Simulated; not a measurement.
NbRu (L1₀ or tetragonal B2, P4/mmm) at seven volumes, PBE in a plane-wave PAW code, shape and atoms relaxed at each. One row is withheld.

| V (Å³/atom) | P (GPa) |
|---|---|
| 14.542 | 27.07 |
| 15.022 | 16.58 |
| 15.501 | 7.63 |
| 15.980 | 0.00 |
| 16.460 | -6.50 |
| 16.939 | ? |
| 17.419 | -16.74 |

Task: Fit the shown pressures and predict the withheld one.

Result: P = (3/2)B₀(x^(7/2) − x^(5/2))[1 + (3/4)(B′ − 4)(x − 1)] with x = (V₀/V)^(2/3). Least squares on the six rows gives V₀ = 15.981 Å³/atom, B₀ = 234 GPa, B′ = 4.32. At V = 16.939, x = 0.9619 and P = -12.02 GPa. The run itself gave -12.04 GPa.

The workflow started from an entry of the Crystallography Open Database (COD), which files this formula under 2 space groups. Its standing as an ambient phase is unchecked. The cell was relaxed with PBE under the symmetry of its start; its stability against distortions is not shown here. No spin polarisation was allowed.

Potentials: the later of the program's two PAW sets.
